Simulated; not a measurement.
NbCuN$_{2}$ in space group R-3m (No. 166; Nb on 3b, Cu on 3a, N on 6c), plane-wave PAW PBEsol, all energies at zero smearing, with the estimated change up to a 700 eV cutoff added, with one set of potentials and settings (totals compare only within such a set). Cell of 4 atoms (1 Nb, 1 Cu, 2 N): -11843.201 eV.

```json
[
 {"element": "Nb", "reference phase": "Im-3m, 1 atoms in the cell", "E (eV/atom)": "-4495.4542"},
 {"element": "Cu", "reference phase": "Fm-3m, 1 atoms in the cell", "E (eV/atom)": "-6588.7768"},
 {"element": "N", "reference phase": "P2_13, 8 atoms in the cell", "E (eV/atom)": "-378.4882"}
]
```

Formation energy per atom, worked out: (-11843.201 − 1×(-4495.4542) − 1×(-6588.7768) − 2×(-378.4882))/4 = -0.498 eV/atom (-48 kJ per mol of atoms), at 0 K, without zero-point energy or fitted corrections.

The start of the workflow was typed in or built on a structure type; neither database checked (COD, Materials Project) lists it. Its standing as an ambient phase is unchecked. The PBEsol relaxation kept the symmetry of its start; whether a distortion lowers the energy is not shown. The workflow began spin-polarised and lost its moments. The references are the lowest solids computed at this level, not always the standard phases (solids in place of the gases).

Potentials: the later of the program's two PAW sets.
